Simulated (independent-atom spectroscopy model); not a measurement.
Computed as the mass-weighted sum of elemental attenuation coefficients from the Elam tables.

Problem. What fraction of a narrow beam of 200 keV photons passes 0.73 mm of ThCu₂Sn₂ (density 9.521 g/cm³)?

Solution. The formula mass is 596.5 g/mol (xraylib weights).

```csv
element,atoms,mass fraction,μ/ρ (cm²/g),product
Th,1,0.3890,1.234,0.4800
Cu,2,0.2131,0.1559,0.03322
Sn,2,0.3980,0.3261,0.1298
```

The sum is μ/ρ = 0.6430 cm²/g, so μ = 6.122 cm⁻¹ and the transmission is exp(−μt) = 0.640.
